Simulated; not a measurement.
# Formation energy of WC-type ThTe

Computed with an electronic-structure code (plane waves, PAW, 420 eV cutoff): PBEsol, scalar-relativistic, no spin polarisation, Γ-centred 10×10×8 mesh, 0.05 eV Gaussian smearing; PAW files: the program's generated set soft_2.

This is a trial structure; measured cells of the compound in the Crystallography Open Database are in space group Pm-3m.

The structure is hexagonal, space group P-6m2 (No. 187). Conventional cell: a = 3.964 Å, b = 3.964 Å, c = 4.446 Å, α = 90.00°, β = 90.00°, γ = 120.00°. Th (site symmetry -6m2) has 6 Te at 3.19 Å as nearest neighbours. Around Te (site symmetry -6m2) lie 6 Th at 3.19 Å. (Shells end 15 % past the nearest neighbour.)

The elements were computed in their standard states with the same datasets, cutoff and functional (metals past bismuth relaxed, though not below 94.5 % of their measured volumes, the rest of the way estimated from pressure and bulk modulus). Absolute energies hang on the potentials; compare differences alone.

Energy of the relaxed cell (2 atoms, smearing extrapolated to zero): -19959.774 eV. Elements, in eV/atom: Th -13056.138, Te -6901.513.

Problem. What is the formation energy?

Solution. [-19959.774 − (1 × -13056.138 + 1 × -6901.513)] / 2 = -1.06 eV/atom, or -102 kJ per mole of atoms.

The value is for 0 K, without zero-point energy. A negative value shows stability against the elements alone, not against other compounds or structures.

A formal count (Th⁴⁺, Te²⁻) leaves 2 electrons a formula unit beyond the anions' closed shells. They go into the bands above the anion p states, which fits the metal found.

The equation of state has an unusual shape (B0′ outside 2.8 to 7.5), so B0 is less sure. Scalar-relativistic only: spin–orbit splittings of the heavy atoms' levels are missing.

Wall time of the runs with 2 atoms in the input, where recorded: PBEsol single point, 3.7 s; PBEsol fixed-volume relaxation (4 runs), 4.2 to 6.7 s each. They ran on 4 threads (processor not recorded). This isn't a like-for-like benchmark. The program was a development build.
